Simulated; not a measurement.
Relaxing lithium (diamond)

Theory: DFT, LDA (PW92), plane waves (420 eV) with PAW, scalar-relativistic. (PAW data from PBE, frozen cores regenerated.)

k-point mesh 9×9×9, Fermi-Dirac smearing 0.1 eV, no spin polarisation. Cell and atoms relax.

Starting structure:

```yaml
crystal:
  lattice:
    - [0.0, 3.0783766346, 3.0783766346]
    - [3.0783766346, 0.0, 3.0783766346]
    - [3.0783766346, 3.0783766346, 0.0]
  atoms:
    - { symbol: Li, position: [0.125, 0.125, 0.125] }
    - { symbol: Li, position: [0.875, 0.875, 0.875] }
hamiltonian:
  xc: lda
  pseudopotentials:
    kind: paw
    paw:
      Li: "pseudopotentials/Li.paw"
basis:
  ecutwfc: 420
  fft_grid_basis: typed
kpoints:
  mp_grid: { grid: [9, 9, 9], shift: [0, 0, 0] }
magnetization:
  spin_polarized: false
scf:
  occupations: { method: fermi_dirac, width: 0.1 }
relax:
  max_steps: 60
  f_tol: 0.01
  cell: {}
```

Q: What cell does the relaxation end in?

A: Fd-3m with a = 5.708 Å; 23.25 Å³ per atom against 29.17 at the start (-20.3 %).

Q: How much energy does the relaxation gain?

A: 20.7 meV per atom.

Path of the relaxation (the plane waves are chosen anew near the end, which can shift the energy a little):

```tsv
step	E − E(final) (meV/atom)	V (Å³/atom)	P (GPa)	max force (eV/Å)
0	20.69	29.172	-0.98	0.000
1	12.48	27.713	-0.82	0.000
2	0.05	23.791	-0.12	0.000
3	-0.12	23.250	0.02	0.000
4	0.00	23.250	0.02	0.000
```

Run time: the run behind this (2 atoms in its input) took 2.5 s on 2 threads of Arm Neoverse V1. The host was shared with other jobs. The program was a development build.
